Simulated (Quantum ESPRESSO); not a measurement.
# Ge3Si4N: input and log of a self-consistent run

A calculation, not a measurement. The program is pw.x of Quantum ESPRESSO 7.5 (plane-wave density functional theory). The cell is made up: 8 atoms on a zincblende/diamond lattice, with randomly drawn elements, strain and displacements, not relaxed. PseudoDojo standard norm-conserving files (v0.5 for PBE, v0.4.1 for LDA and PBEsol) set the functional; there is no spin polarisation, spin-orbit coupling or dispersion term, and the masses in the input are unused placeholders. A spin-polarised start on this cell or one of its family kept no moment.

Input:

```
&control calculation='scf', pseudo_dir='./dojo.nc.sr.pbe.v0_5.standard.upf', outdir='./o', disk_io='low', tprnfor=.true., tstress=.true. /
&system ibrav=0, nat=8, ntyp=3, nbnd=42, ecutwfc=84.00895049, nosym=.true., tot_charge=0,
 occupations='smearing', smearing='fd', degauss=0.0073498644
/
&electrons conv_thr=7.350e-09, electron_maxstep=60, /
ATOMIC_SPECIES
Ge 1.0 Ge.upf
N 1.0 N.upf
Si 1.0 Si.upf
CELL_PARAMETERS angstrom
5.7143 0.096 -0.0029
0.096 5.613 -0.0079
-0.0029 -0.0079 5.6462
ATOMIC_POSITIONS angstrom
Ge 0.0109 -0.0454 -0.1077
Ge 0.0782 2.7063 2.7516
Si 2.8124 0.0492 2.8492
Ge 2.8503 2.726 -0.2154
Si 1.515 1.4158 1.4212
Si 1.5023 4.2171 4.3343
Si 4.2445 1.3825 4.2446
N 4.3479 4.3531 1.4001
K_POINTS automatic
6 6 6 1 1 1
```

The log is shortened where brackets say so; the opening notice, blank lines, dates and the lines on written files are dropped, and the path of the files is cut. It prints rydbergs, bohrs and kilobars, and counts compression as positive stress.

```
     Program PWSCF v.7.5
     Parallel version (MPI & OpenMP), running on       4 processor cores
     Number of MPI processes:                 4
     Threads/MPI process:                     1
     [start-up lines left out]
     bravais-lattice index     =            0
     lattice parameter (alat)  =      10.8000  a.u.
     unit-cell volume          =    1221.7580 (a.u.)^3
     number of atoms/cell      =            8
     number of atomic types    =            3
     number of electrons       =        63.00
     number of Kohn-Sham states=           42
     kinetic-energy cutoff     =      84.0090  Ry
     charge density cutoff     =     336.0358  Ry
     scf convergence threshold =      7.3E-09
     mixing beta               =       0.7000
     number of iterations used =            8  plain     mixing
     Exchange-correlation= PBE
                           (   1   4   3   4   0   0   0)
     [axes and pseudopotential details left out]
   Cartesian axes
     site n.     atom                  positions (alat units)
         1        Ge     tau(   1) = (   0.0019072  -0.0079439  -0.0188448  )
         2        Ge     tau(   2) = (   0.0136830   0.4735344   0.4814608  )
         3        Si     tau(   3) = (   0.4920993   0.0086088   0.4985383  )
         4        Ge     tau(   4) = (   0.4987308   0.4769814  -0.0376896  )
         5        Si     tau(   5) = (   0.2650869   0.2477294   0.2486743  )
         6        Si     tau(   6) = (   0.2628647   0.7378864   0.7583935  )
         7        Si     tau(   7) = (   0.7426807   0.2419027   0.7426982  )
         8        N      tau(   8) = (   0.7607731   0.7616830   0.2449823  )
     number of k points=   108  Fermi-Dirac smearing, width (Ry)=  0.0073
     Number of k-points >= 100: set verbosity='high' to print them.
     Dense  grid:   127083 G-vectors     FFT dimensions: (  64,  64,  64)
     Estimated max dynamical RAM per process >     441.69 MB
     Estimated total dynamical RAM >       1.63 GB
     Initial potential from superposition of free atoms
     starting charge      62.9951, renormalised to      63.0000
     Starting wfcs are   47 randomized atomic wfcs
     total cpu time spent up to now is        8.4 secs
     per-process dynamical memory:   384.0 Mb
     Self-consistent Calculation
     iteration #  1     ecut=    84.01 Ry     beta= 0.70
     Davidson diagonalization with overlap
     ethr =  1.00E-02,  avg # of iterations =  3.1
     total cpu time spent up to now is       31.5 secs
     total energy              =    -589.74718715 Ry
     estimated scf accuracy    <       0.76483625 Ry
     iteration #  2     ecut=    84.01 Ry     beta= 0.70
     Davidson diagonalization with overlap
     ethr =  1.21E-03,  avg # of iterations =  7.2
     total cpu time spent up to now is       54.6 secs
     total energy              =    -589.47596046 Ry
     estimated scf accuracy    <       6.81565138 Ry
     iteration #  3     ecut=    84.01 Ry     beta= 0.70
     Davidson diagonalization with overlap
     ethr =  1.21E-03,  avg # of iterations =  5.3
     total cpu time spent up to now is       79.0 secs
     total energy              =    -590.18545053 Ry
     estimated scf accuracy    <       0.04849553 Ry
     iteration #  4     ecut=    84.01 Ry     beta= 0.70
     Davidson diagonalization with overlap
     ethr =  7.70E-05,  avg # of iterations =  6.8
     total cpu time spent up to now is      103.7 secs
     total energy              =    -590.19767841 Ry
     estimated scf accuracy    <       0.00639675 Ry
     iteration #  5     ecut=    84.01 Ry     beta= 0.70
     Davidson diagonalization with overlap
     ethr =  1.02E-05,  avg # of iterations =  6.6
     total cpu time spent up to now is      125.3 secs
     total energy              =    -590.19817313 Ry
     estimated scf accuracy    <       0.00173300 Ry
     iteration #  6     ecut=    84.01 Ry     beta= 0.70
     Davidson diagonalization with overlap
     ethr =  2.75E-06,  avg # of iterations =  3.5
     total cpu time spent up to now is      144.7 secs
     total energy              =    -590.19850060 Ry
     estimated scf accuracy    <       0.00021063 Ry
     iteration #  7     ecut=    84.01 Ry     beta= 0.70
     Davidson diagonalization with overlap
     ethr =  3.34E-07,  avg # of iterations =  2.0
     total cpu time spent up to now is      161.9 secs
     total energy              =    -590.19854108 Ry
     estimated scf accuracy    <       0.00000318 Ry
     iteration #  8     ecut=    84.01 Ry     beta= 0.70
     Davidson diagonalization with overlap
     ethr =  5.05E-09,  avg # of iterations =  4.1
     total cpu time spent up to now is      184.2 secs
     total energy              =    -590.19854229 Ry
     estimated scf accuracy    <       0.00000134 Ry
     iteration #  9     ecut=    84.01 Ry     beta= 0.70
     Davidson diagonalization with overlap
     ethr =  2.13E-09,  avg # of iterations =  2.0
     total cpu time spent up to now is      201.7 secs
     total energy              =    -590.19854257 Ry
     estimated scf accuracy    <       0.00000026 Ry
     iteration # 10     ecut=    84.01 Ry     beta= 0.70
     Davidson diagonalization with overlap
     ethr =  4.13E-10,  avg # of iterations =  2.0
     total cpu time spent up to now is      219.0 secs
     total energy              =    -590.19854263 Ry
     estimated scf accuracy    <       0.00000001 Ry
     iteration # 11     ecut=    84.01 Ry     beta= 0.70
     Davidson diagonalization with overlap
     ethr =  1.65E-11,  avg # of iterations =  3.2
     total cpu time spent up to now is      237.9 secs
     End of self-consistent calculation
     Number of k-points >= 100: set verbosity='high' to print the bands.
     the Fermi energy is     6.1047 ev
!    total energy              =    -590.19854263 Ry
     estimated scf accuracy    <          1.1E-09 Ry
     smearing contrib. (-TS)   =      -0.00337860 Ry
     internal energy E=F+TS    =    -590.19516403 Ry
     The total energy is F=E-TS. E is the sum of the following terms:
     one-electron contribution =    -343.20273632 Ry
     hartree contribution      =     204.90056987 Ry
     xc contribution           =    -148.59352292 Ry
     ewald contribution        =    -303.29947466 Ry
     convergence has been achieved in  11 iterations
     Forces acting on atoms (cartesian axes, Ry/au):
     atom    1 type  1   force =    -0.04011729    0.00885117    0.10607780
     atom    2 type  1   force =    -0.05160640    0.06660678    0.01925388
     atom    3 type  3   force =     0.04156336   -0.05466069   -0.02597652
     atom    4 type  1   force =     0.00681403    0.02933448    0.10115674
     atom    5 type  3   force =    -0.00099141   -0.02662956   -0.04351906
     atom    6 type  3   force =     0.00391482   -0.00947305   -0.10023869
     atom    7 type  3   force =     0.03902930   -0.01321347   -0.06836369
     atom    8 type  2   force =     0.00139359   -0.00081565    0.01160955
     Total force =     0.237078     Total SCF correction =     0.000106
     Computing stress (Cartesian axis) and pressure
          total   stress  (Ry/bohr**3)                   (kbar)     P=      -61.53
  -0.00044368  -0.00032698  -0.00001971          -65.27      -48.10       -2.90
  -0.00032698  -0.00035482   0.00010567          -48.10      -52.20       15.54
  -0.00001971   0.00010567  -0.00045635           -2.90       15.54      -67.13
     init_run     :      7.85s CPU      8.26s WALL (       1 calls)
     electrons    :    228.41s CPU    229.55s WALL (       1 calls)
     forces       :      2.81s CPU      2.81s WALL (       1 calls)
     stress       :      9.72s CPU      9.75s WALL (       1 calls)
     [timing details left out]
     PWSCF        :   4m 8.95s CPU   4m10.69s WALL
     JOB DONE.
```

In other units: free energy -8030.060 eV for the cell, pressure -6.15 GPa, largest force component 2.727 eV/Å. A rerun of a related cell, with the same atoms placed differently, at 1437 eV and a 8 x 8 x 8 mesh moved values by no more than 0.009 eV in energy, 0.04 GPa in stress and 0.009 eV/Å in force.